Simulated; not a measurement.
One crystal and one scan (energy against volume) at two levels, PBE (plane waves to 420 eV, PAW, scalar-relativistic) and r2SCAN (plane waves to 500 eV, PAW, scalar-relativistic), each from its own relaxed cell and on its own mesh. The cell shown is that of PBE.

Mg₂Sn (antifluorite type, space group Fm-3m)

```
Mg2Sn
1.0
    0.00000     3.40806     3.40806
    3.40806     0.00000     3.40806
    3.40806     3.40806     0.00000
Sn Mg
1 2
Direct
  0.00000   0.00000   0.00000
  0.25000   0.25000   0.25000
  0.75000   0.75000   0.75000
```

This relaxed cell (volume V₀) is scaled evenly in all directions, its shape held. Symmetry pins the atoms to their sites.

E stands for the smeared free energy. Mg2Sn was relaxed with its symmetry unable to fall. Percentages come from the unrounded values. Both scans cover V/V₀ from 0.940 to 1.060.

Results of PBE:

| Quantity | Value |
|---|---|
| Lattice constant a (Å) | 6.816 |
| Band gap of the relaxed cell, no spin-orbit coupling (eV) | 0.00 |
| Pressure at the smallest volume (GPa) | 2.9 |
| Energy cost of the largest compression (meV/atom) | 13 |
| Bulk modulus B₀ (third-order Birch-Murnaghan fit) (GPa) | 40.5 |
| Pressure derivative B₀′ (fit) | 4.3 |
| Pressure for 5 % compression (fit) (GPa) | 2.3 |

Q: Estimate the r2SCAN values.

A: 
| quantity | r2SCAN | PBE − r2SCAN |
|---|---|---|
| Lattice constant a (Å) | 6.762 | +0.054 (+0.8 %) |
| Band gap of the relaxed cell, no spin-orbit coupling (eV) | 0.20 | -0.20 |
| Pressure at the smallest volume (GPa) | 3.2 | -0.3 (-11 %) |
| Energy cost of the largest compression (meV/atom) | 15 | -2 |
| Bulk modulus B₀ (third-order Birch-Murnaghan fit) (GPa) | 45.9 | -5.4 (-12 %) |
| Pressure derivative B₀′ (fit) | 4.1 | +0.2 (+4 %) |
| Pressure for 5 % compression (fit) (GPa) | 2.6 | -0.3 (-11 %) |

PBE gives the higher value for: lattice constant a. PBE gives the lower value for: band gap of the relaxed cell, no spin-orbit coupling; pressure at the smallest volume; bulk modulus B₀; pressure for 5 % compression. (PBE) At this level the bands of Mg2Sn touch or barely overlap; measurements give the solid a gap. Neither level is exact: the differences show how much the result hangs on the functional.

(A scan under strain: stresses follow from slopes of the energy per volume, elastic moduli from its curvatures.)
